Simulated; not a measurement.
Property card for MoPt

MoPt:
Space group P4/mmm (No. 123); a = 2.6998 Å, b = 2.6998 Å, c = 4.0898 Å, α = 90.00°, β = 90.00°, γ = 90.00°

| atom | site | symmetry | x | y | z |
|---|---|---|---|---|---|
| Pt | 1a | 4/mmm | 0.0000 | 0.0000 | 0.0000 |
| Mo | 1d | 4/mmm | 0.5000 | 0.5000 | 0.5000 |

Space group P4/mmm (No. 123), L1₀ or tetragonal B2; conventional cell a = b = 2.700 Å, c = 4.090 Å, α = β = γ = 90.00°.

Method: plane-wave PAW PBEsol. Geometry: relaxed at this level of theory. Other levels are named where they apply.

Cell and energy:

Volume per atom: 14.90 Å³
Density: 16.21 g/cm³
Formation energy from the elements (no fitted shifts): -290 meV/atom

Electronic structure:

* **Electronic character**: metallic (no gap)
* **Density of states at the Fermi level**: 0.98 states/eV per atom (mean over ±0.08 eV)
* **Gap with spin–orbit coupling**: none (metallic)

Mechanics:

Bulk modulus (Birch–Murnaghan fit): 301 GPa
Pressure derivative B′: 4.8

Phonons:

- Highest zone-centre frequency = 190 cm⁻¹
- Zone-centre stability = no imaginary mode at Γ

The start of the workflow was typed in or built on a structure type; neither database checked (COD, Materials Project) lists it. Whether it is the stable phase at ambient conditions was not checked. The PBEsol relaxation kept the symmetry of its start. No spin polarisation was allowed. As this level gives no gap, phonon frequencies hold no LO–TO term and depend on the k-mesh and smearing (Fermi–Dirac, 0.1 eV here). Axis ratios of metals converge slowly with the k-mesh, so a and c are less sure than the volume. The references are the lowest solids computed at this level, not always the standard phases. Spin–orbit coupling is left out wherever it is not named.

Potentials: the earlier of the program's two PAW sets. The files were generated under PBE; for other functionals the program regenerates the frozen cores, and for LDA and PBEsol the local potential too.
